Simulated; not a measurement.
# Cr$_{2}$B, settings compared

The input file (plane waves):

```yaml
crystal:
  lattice:
    - [0.0, 2.568048, 2.568048]
    - [2.568048, 0.0, 2.568048]
    - [2.568048, 2.568048, 0.0]
  atoms:
    - { symbol: Cr, position: [0.25, 0.25, 0.25] }
    - { symbol: Cr, position: [0.75, 0.75, 0.75] }
    - { symbol: B, position: [0.0, 0.0, 0.0] }
  symmetry: { tolerance: 0.0003 }
kpoints:
  mp_grid: { grid: [6, 6, 6], shift: [0, 0, 0] }
magnetization:
  spin_polarized: false
scf:
  occupations: { method: fermi_dirac }
hamiltonian:
  pseudopotentials: { kind: paw }
  xc: r2scan
basis:
  ecutwfc: 500
output:
  forces: true
  stress: true
  eigenvalues: true
```

Launch command:

```bash
dft run input.yaml --threads 1 --pin off --max-ram 2560MiB --backend cpu --events-out ev --progress --plain --runs-dir out
```

Origin of the cell: a known structure type with other elements, at an estimated volume, so it need not be a known compound.

The smearing width isn't typed, so it takes its default of 0.1 eV.

Output of this run (shortened):

```
SCF iter   1: F=—  HF=-6920.937189 eV  Δρ=1.48e-2  dr2=5.49e-2  dr2_τ=1.38e-1
SCF iter   2: F=—  HF=-6920.954848 eV  Δρ=7.43e-3  dr2=8.67e-3  dr2_τ=1.34e-3
SCF iter   3: F=—  HF=-6920.956244 eV  Δρ=4.42e-3  dr2=3.24e-3  dr2_τ=3.48e-4
SCF iter   4: F=—  HF=-6920.958517 eV  Δρ=7.44e-4  dr2=2.91e-4  dr2_τ=4.38e-6
SCF iter   5: F=—  HF=-6920.958836 eV  Δρ=2.97e-4  dr2=3.31e-5  dr2_τ=1.67e-6
SCF iter   6: F=—  HF=-6920.958891 eV  Δρ=1.32e-4  dr2=6.03e-6  dr2_τ=1.68e-7
SCF iter   7: F=—  HF=-6920.958903 eV  Δρ=2.45e-5  dr2=1.57e-7  dr2_τ=2.98e-9
SCF iter   8: F=-6920.958904 eV  HF=-6920.958904 eV  Δρ=1.06e-5  dr2=3.22e-8  dr2_τ=1.09e-9
SCF 1 converged in 8 iterations: F = -6920.958904 eV  dr2 = 3.22e-8
SCF converged after 8 iterations
Free energy (F): -6920.958904 eV
Harris-Foulkes:  -6920.958904 eV  (|F-HF|=1.58e-8)
Internal energy: -6920.851379 eV  (E = F + TS)
E sigma→0 (E₀):  -6920.905141 eV
Entropy (-TS):   -0.107525 eV (-35.842 meV/atom)
Fermi energy:    15.049888 eV
--- Per-component energies (eV) ---
  E_band       = -420.631711
  E_kinetic    = 730.865488
  E_local      = -2919.222440  (includes V_loc(G=0)·N_el)
  E_nonlocal   = 168.984373
  E_hartree    = 1253.319686
  E_xc         = -304.921497
  E_vxc        = -439.072358  (∫ρ·V_xc dr)
  E_paw        = -2484.370948  (= ΣΔE_a)
  E_vpaw       = -495.834543  (= ΣTr[D̂ρ^β])
  E_aug_tail   = 0.000414  (compensation charges beyond the density's cutoff)
  E_vtau       = 26.996871  (kinetic-family band-sum trace: ∫τ·v_τ [+ j·A + Jᵃ·Aᵃ] dr)
  E_ewald      = -3364.943358
  E_core_change = -0.563097  (= ΣΔE_core)
  E_smearing   = -0.107525  (= −TS)
  Σ components = -6920.958904   (vs F -6920.958904, Δ=0.00e0)
--- Forces (eV/Å), atoms counted from 1 ---
  atom   1  Cr     0.000000    -0.000000    -0.000000
  atom   2  Cr     0.000000    -0.000000     0.000000
  atom   3  B     -0.000000    -0.000000     0.000000
  max |Σ_I F_I| component: 4.16e-17 eV/Å
--- Stress (GPa, compression-positive) ---
      -19.196844      -0.000000      -0.000000
       -0.000000     -19.196844       0.000000
       -0.000000       0.000000     -19.196844
  P = ⅓ Tr σ = -19.1968 GPa (-191.968 kbar)
```

The same input was run again with these changes:

1. `hamiltonian.hubbard` default → { sites: [{ species: Cr, l: d, u_eff: 5.0 }], double_counting: fll }
2. `scf.initial_density.chi_scale` default → 0.1; `basis.xc_grid` default → 4
3. `scf.lower_state_search` default → full
4. `scf.mixing.preconditioner` default → kerker; `basis.ecutwfc` 500 → "700 eV"

```csv
run,end,SCF iterations,P (GPa),max force component (eV/Å),moment (μB),ΔE(σ→0) (meV/atom)
base,converged,8,-19.20,0.000,–,0
1,converged,10,0.83,0.000,–,–
2,converged,10,-19.20,0.000,–,0.00
3,converged,10,-19.20,0.000,–,0.00
4,converged,8,-19.21,0.000,–,-1.26
```

Energies are compared only where functional, datasets, charge and starting cell are the same.

Caveats of the base run: no spin polarisation, so a magnetic state may lie lower; the k mesh is coarse if the cell is a metal.

Time of the base run: 1.8 s on 1 thread of Intel(R) Xeon(R) Platinum 8488C (Sapphire Rapids), on a shared host, peak memory 0.5 GiB, from the program's own first density.
